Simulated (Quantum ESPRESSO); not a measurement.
Quadrupole interaction in Na2SnF6

```
Na2SnF6
1.0
    5.02261     0.00000     0.00000
    0.00000     5.02261     0.00000
    0.00000     0.00000    10.03062
Na Sn F
4 2 12
Direct
  0.00000   0.00000   0.33620
  0.00000   0.00000   0.66380
  0.50000   0.50000   0.83620
  0.50000   0.50000   0.16380
  0.00000   0.00000   0.00000
  0.50000   0.50000   0.50000
  0.72083   0.72083   0.00000
  0.27917   0.27917   0.00000
  0.77917   0.22083   0.50000
  0.22083   0.77917   0.50000
  0.68774   0.68774   0.35374
  0.31226   0.31226   0.64626
  0.81226   0.18774   0.85374
  0.18774   0.81226   0.14626
  0.31226   0.31226   0.35374
  0.68774   0.68774   0.64626
  0.18774   0.81226   0.85374
  0.81226   0.18774   0.14626
```
The geometry is a computed Materials Project entry, not a measured one. It is Na2SnF6 in P4₂/mnm; whether this form has been observed was not checked. Stability against distortions was not tested. Forces on the atoms reach 0.11 eV/Å at this level.

Principal values are ordered |Vxx| ≤ |Vyy| ≤ |Vzz|, η = (Vxx − Vyy)/Vzz, and C_Q = eQVzz/h is given by its size. Cores are frozen. Against all-electron runs on small test molecules, this scheme's |Vzz| missed by −6 to +4 % (−29 % in KF) on F. Na, Sn had no test against all-electron runs. Spin–orbit coupling is left out, a limit on Sn. Where η passes 0.9 the sign of Vzz means little.

Quadrupole moments taken as inputs (sizes, barn, from the tables of PySCF and pymatgen): ²³Na 0.104.

Q: What do the calculations give at each independent site (field gradients by a PBE PAW density (pw.x of a modified build of Quantum ESPRESSO, JTH datasets) with the all-electron reconstruction of Petrilli and co-workers, 30 Ha, k-mesh 5×5×3 through Γ)?

A: 
| site | site symmetry | Vzz (10²¹ V/m²) | η_Q | ∣C_Q∣ (MHz) |
|---|---|---|---|---|
| Na (atoms 1, 2, 3, 4) | 2mm | -0.50 | 1.00 | 1.25 (²³Na) |
| Sn (atoms 5, 6) | mmm | -2.97 | 0.97 | – |
| F1 (atoms 7, 8, 9, 10) | m2m | 11.98 | 0.14 | – |
| F2 (atoms 11, 12, 13, 14, 15, 16, …) | m | 11.66 | 0.17 | – |
